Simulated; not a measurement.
ZnSnN$_{2}$ in space group R-3m (No. 166; Zn on 3a, Sn on 3b, N on 6c) at seven volumes, plane-wave PAW r²SCAN, shape and atoms relaxed at each. One row is withheld.

```json
[
 {"V (Å³/atom)": "10.181", "P (GPa)": "22.20", "gap on the k-mesh (eV)": "1.68"},
 {"V (Å³/atom)": "10.516", "P (GPa)": "13.51", "gap on the k-mesh (eV)": "1.54"},
 {"V (Å³/atom)": "10.852", "P (GPa)": "6.18", "gap on the k-mesh (eV)": "1.41"},
 {"V (Å³/atom)": "11.188", "P (GPa)": "0.00", "gap on the k-mesh (eV)": "1.19"},
 {"V (Å³/atom)": "11.523", "P (GPa)": "-5.21", "gap on the k-mesh (eV)": "0.95"},
 {"V (Å³/atom)": "11.859", "P (GPa)": "?", "gap on the k-mesh (eV)": "?"},
 {"V (Å³/atom)": "12.194", "P (GPa)": "-13.26", "gap on the k-mesh (eV)": "0.52"}
]
```

Problem. Fit the shown pressures and predict the withheld one.

Solution. P = (3/2)B₀(x^(7/2) − x^(5/2))[1 + (3/4)(B′ − 4)(x − 1)] with x = (V₀/V)^(2/3). Least squares on the six rows gives V₀ = 11.188 Å³/atom, B₀ = 189 GPa, B′ = 4.70. At V = 11.859, x = 0.9619 and P = -9.60 GPa. The run itself gave -9.59 GPa.

Problem. Do the same for the gap.

Solution. A parabola in y = ln(V/V₀) gives E_g = 1.19 + (-6.6)y + (-15)y² eV; at y = 0.0582 that is 0.75 eV. The run gave 0.73 eV. The shown gaps fall distinctly faster with volume above 10.852 Å³/atom than below, which hints at a change of band edge; the parabola smooths over this, so its coefficients are no deformation potentials of a single pair of band edges.

The start of the workflow was typed in or built on a structure type; neither database checked (COD, Materials Project) lists it. It is a hypothetical layered cell with octahedral cations, not the known wurtzite-derived form of ZnSnN$_{2}$. The cell was relaxed with r²SCAN under the symmetry of its start; its stability against distortions is not shown here. Its formation energy is positive at this level, so it is unstable against the elements and at best metastable. Spin–orbit coupling is left out wherever it is not named.

Potentials: the earlier of the program's two PAW sets. The files were generated under PBE; for other functionals the program regenerates the frozen cores, and for LDA and PBEsol the local potential too.
